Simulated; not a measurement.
How far is this BeCd3S2 from the hull?

Method: DFT PBE, scalar-relativistic, plane waves, PAW. Settings: cutoff 420 eV, Γ-centred meshes spaced at most about 0.3 Å⁻¹, and about 0.25 Å⁻¹ or finer for metals (2π included), Gaussian smearing. No spin polarisation.

Energies over the elements count from the elements' standard structures at the same level, with no fitted energy shifts.

These are static total energies at zero pressure. The reference form of S is held partly by dispersion forces, which this level lacks.

The competitors are the elements and 4 reference phases of this chemical system (from databases or known types: BeS, Cd2S, CdS, CdS2), relaxed at the same level; other known phases may be missing.

The candidate was reached from: Hf2SiAs3 type (P-4m2).

```cif
data_structure
_symmetry_space_group_name_H-M 'P 1'
_symmetry_Int_Tables_number 1
_cell_length_a 3.7468
_cell_length_b 3.7468
_cell_length_c 9.0203
_cell_angle_alpha 90.000
_cell_angle_beta 90.000
_cell_angle_gamma 90.000
_cell_volume 126.63
loop_
_atom_site_label
_atom_site_type_symbol
_atom_site_fract_x
_atom_site_fract_y
_atom_site_fract_z
_atom_site_occupancy
Be1 Be 0.50000 0.50000 0.00000 1
Cd1 Cd 0.50000 0.00000 0.35971 1
Cd2 Cd 0.00000 0.50000 0.64029 1
Cd3 Cd 0.00000 0.00000 0.00000 1
S1 S 0.50000 0.00000 0.66874 1
S2 S 0.00000 0.50000 0.33126 1
```

The lowest competing mixture at this composition:

```
phase       space group   source  share of atoms  ΔE_f (eV/atom)
   Cd                 -  element          0.3333         -0.0060
  BeS   F-43m (No. 216)      COD          0.3333          -1.070
  CdS  P6_3mc (No. 186)      COD          0.3333          -0.660
```

The lowest database cell of Cd (-0.0060) lies slightly below the reference, hence the non-zero entry.

**Question.** What are the hull's energy here, the candidate's formation energy and its margin?

**Answer.** The hull lies at -0.579 eV/atom, the weighted sum of the last column. The candidate has 0.048 eV/atom, which is 0.63 eV/atom above it. The candidate matches no cell in the subsets of the Crystallography Open Database and the Materials Project at hand. The margin is far too high for a likely synthesis.
